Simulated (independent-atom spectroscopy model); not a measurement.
X-ray reflectivity of Nb₂O₅ / GaP / Al₂O₃

Model calculation of the specular X-ray reflectivity by Parratt recursion with Névot-Croce roughness and Henke factors; no beam divergence or background; θ is the grazing angle of incidence, not 2θ. Photon energy 8047.8 eV; layers from the top.

| layer | density (g/cm³) | thickness (nm) | roughness of its top (nm) |
| --- | --- | --- | --- |
| Nb₂O₅ | 4.02 | 3.98 | 0.43 |
| GaP | 3.8 | 4.26 | 0.92 |
| Al₂O₃ | 3.95 | substrate | 0.18 |

(θ (°), log₁₀ R): (0.100, -0.01), (0.150, -0.02), (0.200, -0.03), (0.250, -0.05), (0.300, -0.77), (0.350, -1.50), (0.400, -1.74), (0.450, -1.87), (0.500, -1.99), (0.550, -2.13), (0.600, -2.30), (0.650, -2.50), (0.700, -2.72), (0.750, -2.95), (0.800, -3.17), (0.850, -3.34), (0.900, -3.43), (0.950, -3.47), (1.000, -3.50), (1.050, -3.55), (1.100, -3.64), (1.150, -3.76), (1.200, -3.92), (1.250, -4.10), (1.300, -4.28), (1.350, -4.41), (1.400, -4.46), (1.450, -4.44), (1.500, -4.42), (1.550, -4.42), (1.600, -4.46), (1.650, -4.55), (1.700, -4.67), (1.750, -4.84), (1.800, -5.04), (1.850, -5.24), (1.900, -5.34), (1.950, -5.34), (2.000, -5.28), (2.050, -5.23)

The reflectivity stays below one half from 0.3° on. Away from its ends the grid shows 2 minima deeper than 0.02 in log₁₀ R, and log₁₀ R is -5.2 at 2.05°.
